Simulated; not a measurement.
**Calculated with an electronic-structure code: Sb2TeCl6, settings compared**

The command:

```bash
dft run input.yaml --threads 1 --pin off --max-ram 2560MiB --backend cpu --events-out ev --progress --plain --runs-dir out
```

The input file (plane waves):

```yaml
crystal:
  lattice:
    - [0.0, 7.058064, 0.0]
    - [7.058064, 0.0, 0.0]
    - [3.529032, 3.529032, -4.990848]
  atoms:
    - { symbol: Te, position: [0.0, 0.0, 0.0] }
    - { symbol: Sb, position: [0.25, 0.75, 0.5] }
    - { symbol: Sb, position: [0.75, 0.25, 0.5] }
    - { symbol: Cl, position: [0.25, 0.25, 0.5] }
    - { symbol: Cl, position: [0.75, 0.75, 0.5] }
    - { symbol: Cl, position: [0.251, 0.251, 0.0] }
    - { symbol: Cl, position: [0.251, 0.749, 0.0] }
    - { symbol: Cl, position: [0.749, 0.749, 0.0] }
    - { symbol: Cl, position: [0.749, 0.251, 0.0] }
  symmetry: { tolerance: 0.0003 }
kpoints:
  mp_grid: { grid: [4, 4, 4], shift: [0, 0, 0] }
magnetization:
  spin_polarized: false
scf:
  occupations: { method: methfessel_paxton, width: 0.1369 }
hamiltonian:
  pseudopotentials: { kind: paw }
  xc: pbesol
basis:
  ecutwfc: 420
output:
  forces: true
  stress: true
  eigenvalues: true
  write_density: true
  write_potential: true
  elf: true
  volumetric_format: npy
```

Origin of the cell: a known structure type with other elements, at an estimated volume, so it need not be a known compound.

Output of this run (shortened):

```
Pseudopotentials: kind: paw
Pseudopotential: Te, paw, valence charge 16, recommended cutoff 420 eV (normal), Te.paw
Pseudopotential: Sb, paw, valence charge 15, recommended cutoff 420 eV (normal), Sb.paw
Pseudopotential: Cl, paw, valence charge 7, recommended cutoff 420 eV (normal), Cl.paw
Functional definition: PBEsol
  exchange = pbesol_x
  correlation = pbesol_c
Crystal: 9 atoms, lattice volume = 248.625 Å³
Basis set: ecut = 420 eV, 4909 PW (Γ), exchange–correlation on 96×96×96 points (8 copies of the dense FFT grid, shifted against one another)
Bands: 53, of which v1, the nominal top of the filled ones, is band 44 counted from 1 (43 counted from 0)
Symmetry: 16 space group operations
Space group: I4/mmm (ITA 139), of the structure as read, at distance tolerance 1.9e-3 Å
k-points: 13 of 64
[… 8 lines left out …]
Initial density: superposition of atomic densities (neutral atoms: chi_scale 0, normalization atom), corrected by the library's trained network
Functional: x = pbesol(κ = 0.804, μ = 0.123457), c = pbesol(β = 0.046)
SCF iter   1: F=—  HF=-26082.503453 eV  Δρ=5.43e-3  dr2=2.07e-1
SCF iter   2: F=—  HF=-26082.456836 eV  S|Δr|=    0.00e0  Δρ=2.83e-3  dr2=6.18e-2  defer=2
SCF iter   3: F=—  HF=-26082.437914 eV  S|Δr|=    0.00e0  Δρ=6.29e-4  dr2=1.91e-3  defer=5
SCF iter   4: F=—  HF=-26082.437445 eV  S|Δr|=    0.00e0  Δρ=1.61e-4  dr2=1.19e-4  defer=4
SCF iter   5: F=—  HF=-26082.437412 eV  S|Δr|=    0.00e0  Δρ=5.71e-5  dr2=1.62e-5  defer=4
SCF iter   6: F=—  HF=-26082.437293 eV  S|Δr|=    0.00e0  Δρ=1.85e-5  dr2=1.80e-6  defer=10
SCF iter   7: F=-26082.437294 eV  HF=-26082.437294 eV  S|Δr|=    0.00e0  Δρ=4.88e-6  dr2=8.31e-8
SCF 1 converged in 7 iterations: F = -26082.437294 eV  dr2 = 8.31e-8
SCF converged after 7 iterations
Stability not checked: this state was not tested for a lower state beside it, because cold or Methfessel-Paxton smearing, or corrected tetrahedra, fill the levels in a way that the test cannot read (fill_not_monotonic; […]
Free energy (F): -26082.437294 eV
Harris-Foulkes:  -26082.437294 eV  (|F-HF|=1.30e-7)
Internal energy: -26082.454854 eV  (E = F + TS)
E sigma→0 (E₀):  -26082.441684 eV
Entropy (-TS):   0.017560 eV (1.951 meV/atom)
Fermi energy:    5.885650 eV
--- Per-component energies (eV) ---
  E_band       = -877.385334
  E_kinetic    = 1547.348184
  E_local      = -6673.022227  (includes V_loc(G=0)·N_el)
  E_nonlocal   = 589.573710
  E_hartree    = 3006.137345
  E_xc         = -1026.386986
  E_vxc        = -1014.903601  (∫ρ·V_xc dr)
  E_paw        = -17426.498401  (= ΣΔE_a)
  E_vpaw       = -1338.652100  (= ΣTr[D̂ρ^β])
  E_aug_tail   = 0.000379  (compensation charges beyond the density's cutoff)
  E_ewald      = -6101.115979
  E_core_change = 1.509122  (= ΣΔE_core)
  E_smearing   = 0.017560  (= −TS)
  Σ components = -26082.437294   (vs F -26082.437294, Δ=0.00e0)
--- Forces (eV/Å), atoms counted from 1 ---
  atom   1  Te     0.000000     0.000000     0.000000
[… 3 lines left out …]
  atom   5  Cl     0.000000     0.000000    -0.506387
  atom   6  Cl     0.293838     0.293838     0.000000
  atom   7  Cl    -0.293838     0.293838     0.000000
  atom   8  Cl    -0.293838    -0.293838     0.000000
  atom   9  Cl     0.293838    -0.293838     0.000000
  max |Σ_I F_I| component: 1.67e-16 eV/Å
--- Stress (GPa, compression-positive) ---
       -1.277743       0.000000       0.000000
        0.000000      -1.277743       0.000000
        0.000000       0.000000      -1.045767
  P = ⅓ Tr σ = -1.2004 GPa (-12.004 kbar)
```

The same input was run again with these changes:

1. `total_charge` default → -1
2. `scf.algorithm` default → direct_min; `kpoints.mp_grid.grid` [4, 4, 4] → [6, 6, 6]
3. `basis.xc_grid` default → 1; `scf.occupations.width` 0.1369 → default; `scf.occupations.method` methfessel_paxton → tetrahedron_uncorrected
4. `scf.NELM` default → 60; `scf.max_iter` default → 60

| run | end | SCF iterations | P (GPa) | max force component (eV/Å) | moment (μB) | ΔE(σ→0) (meV/atom) |
| --- | --- | --- | --- | --- | --- | --- |
| base | converged | 7 | -1.20 | 0.506 | – | 0 |
| 1 | converged | 10 | – | 0.431 | – | – |
| 2 | converged | 10 | -1.28 | 0.507 | – | -5.34 |
| 3 | converged | 9 | -1.05 | 0.498 | – | 9.39 |
| 4 | input refused | 0 | – | – | – | – |

Energies are compared only where functional, datasets, charge and starting cell are the same.

Caveats of the base run: no spin, though holes on the anions or broken bonds may carry moments; no spin-orbit coupling, though heavy elements are present; the k mesh is coarse if the cell is a metal.

Run 1: charged cell with a uniform background, whose pressure depends on convention; no moments, though an odd count or open d shells may carry them.

The base run ran for 13 s on 1 thread of Arm Neoverse V2, with other jobs on the host, peak memory 0.52 GiB, from the program's own first density.
